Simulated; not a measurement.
Level of theory: DFT, PBEsol, scalar-relativistic, no spin polarisation; plane waves to 600 eV with PAW datasets, 8×8×8 k-mesh, Gaussian smearing of 0.05 eV. The datasets are the program's generated set soft_2.

A crystal of composition XGe3, relaxed at this level of theory, gives this pattern between 10° and 80°.

Cu Kα1 powder pattern (kinematic, no thermal factors).
| 2θ (°) | relative intensity |
| --- | --- |
| 19.03 | 28 |
| 27.04 | 25 |
| 33.27 | 100 |
| 38.61 | 50 |
| 43.38 | 15 |
| 47.77 | 12 |
| 55.75 | 35 |
| 59.45 | 8 |
| 63.03 | 5 |
| 66.49 | 41 |
| 69.86 | 12 |
| 73.16 | 4 |
| 76.41 | 7 |

Which lattice and cell does the pattern come from?

Cubic, space group Pm-3m (No. 221), a = 4.660 Å, b = 4.660 Å, c = 4.660 Å, α = 90.00°, β = 90.00°, γ = 90.00°. The line positions fix the lattice at most, not the space group, and lines under 1 % of the strongest aren't listed; this is the group of the computed cell.

A compound XGe3 has these computed properties.

| Property | Result |
| --- | --- |
| Band gap | zero (metallic) |
| Density of states at the Fermi level | about 0.1 states/(eV·atom) |
| Formation energy from the elements (0 K, uncorrected) | 0.08 eV/atom (unstable against the elements) |
| Bulk modulus (Birch–Murnaghan) | 50 GPa |
| Pressure derivative B0′ | 4.7 |

Sites: X on 1a, Ge on 3c.

Which element is X?
A. Fr
B. Ra
C. Th
D. Ac

B. X is Ra, so the compound is RaGe3.

The structure was built from a prototype; whether the compound forms in it isn't claimed.

Spin–orbit coupling, which matters for such heavy elements, is left out.

Time and hardware: 5 of the runs behind this (PBEsol single point; inputs of 4 atoms) took 7.3 to 30 s of wall time each (median 7.7 s), on 4 threads (processor not recorded). The program was a development build.
